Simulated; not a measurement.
GaNi₃N:
```yaml
crystal:
  lattice:
    - [3.73031, 0.00000, 0.00000]
    - [0.00000, 3.73031, 0.00000]
    - [0.00000, 0.00000, 3.73031]
  atoms:
    - { symbol: Ga, position: [0.00000, 0.00000, 0.00000] }
    - { symbol: N, position: [0.50000, 0.50000, 0.50000] }
    - { symbol: Ni, position: [0.00000, 0.50000, 0.50000] }
    - { symbol: Ni, position: [0.50000, 0.50000, 0.00000] }
    - { symbol: Ni, position: [0.50000, 0.00000, 0.50000] }
```

Relaxed with PBEsol. Special points in fractions of this cell's reciprocal vectors: Γ (0.000, 0.000, 0.000); X (0.000, 0.500, 0.000); M (0.500, 0.500, 0.000); R (0.500, 0.500, 0.500).

Q: List the band energies nearest the Fermi level at these points for PBEsol (plane waves, PAW).

A: In eV from the Fermi level; about four levels below and three above (degenerate sets whole), none deeper than 8.9 eV; points with the same levels are listed once.

```
k                          below                above
-  -----------------------------  -------------------
Γ        -0.92 -0.92 -0.92 -0.73  0.88 1.93 1.93 1.93
X        -1.33 -0.92 -0.79 -0.79  1.13 1.30 3.62 3.62
M        -1.12 -0.48 -0.48 -0.07       3.27 3.38 3.38
R  -1.42 -1.42 -0.91 -0.91 -0.91       0.76 0.76 0.76
```

Space group Pm-3m (anti-perovskite). A made-up cell: these elements were put on the sites of a structure type; neither database checked (COD, Materials Project) lists it. Its standing as an ambient phase is unchecked. The PBEsol relaxation kept the symmetry of its start; phonons show weakly imaginary modes. The workflow began spin-polarised and lost its moments. Spin–orbit coupling is left out wherever it is not named.

Potentials: the earlier of the program's two PAW sets. The files were generated under PBE; for other functionals the program regenerates the frozen cores, and for LDA and PBEsol the local potential too.
